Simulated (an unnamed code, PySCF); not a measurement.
Find candidates with orbital gap 3.4 to 4.9 eV (PBE/def2-TZVPD, PySCF); atomisation energy 630 to 890 kcal/mol (CCSD(T)/CBS(cc-pVQZ,cc-pV5Z) + [CCSDT(Q) - CCSD(T)]/cc-pVDZ + core + X2C, the unnamed code); mean static polarisability 30 to 44 bohr³ (PBE/def2-TZVPD, PySCF).

Several could match; the two computed here: 

```json
[
 {"substance": "C2H5N (SMILES C=NC)", "orbital gap": "4.42 eV", "atomisation energy": "730.7 kcal/mol", "mean static polarisability": "37.7 bohr³", "conditions": "gas phase, gap and polarisability at the PBE0-D3(BJ)/def2-TZVP geometry, atomisation energy at the B3LYP-D3(BJ)/def2-TZVP geometry; electronic, to ground-state atoms. No spin-orbit coupling"},
 {"substance": "C2H4O (SMILES CC=O)", "orbital gap": "3.95 eV", "atomisation energy": "678.0 kcal/mol", "mean static polarisability": "32.1 bohr³", "conditions": "gas phase, gap and polarisability at the r2SCAN-D4/def2-TZVP geometry; atomisation energy electronic, to ground-state atoms. No spin-orbit coupling"}
]
```

Stability and synthesis are not judged here.
